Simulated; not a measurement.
WS in space group P-6m2 (No. 187; W on 1a, S on 1d), DFT-PBE with PAW potentials, all energies at zero smearing, with the estimated change up to a 700 eV cutoff added, with one set of potentials and settings (totals compare only within such a set). Cell of 2 atoms (1 W, 1 S): -11287.648 eV.

```json
[
 {"element": "W", "reference phase": "Im-3m, 1 atoms in the cell", "E (eV/atom)": "-10385.9177"},
 {"element": "S", "reference phase": "Fddd, 32 atoms in the cell", "E (eV/atom)": "-902.0602"}
]
```

Formation energy per atom, worked out: (-11287.648 − 1×(-10385.9177) − 1×(-902.0602))/2 = 0.165 eV/atom (16 kJ per mol of atoms), at 0 K, without zero-point energy or fitted corrections.

The start of the workflow was typed in or built on a structure type; neither database checked (COD, Materials Project) lists it. Whether it is the stable phase at ambient conditions was not checked. Symmetry was held in the PBE relaxation; whether a distortion lowers the energy is not shown. The workflow began spin-polarised and lost its moments. Its formation energy is positive at this level, so the cell may be metastable or incomplete. The references are the lowest solids computed at this level, not always the standard phases. Scalar-relativistic: spin–orbit coupling is off unless named, which matters more the heavier the elements.

Potentials: the earlier of the program's two PAW sets.
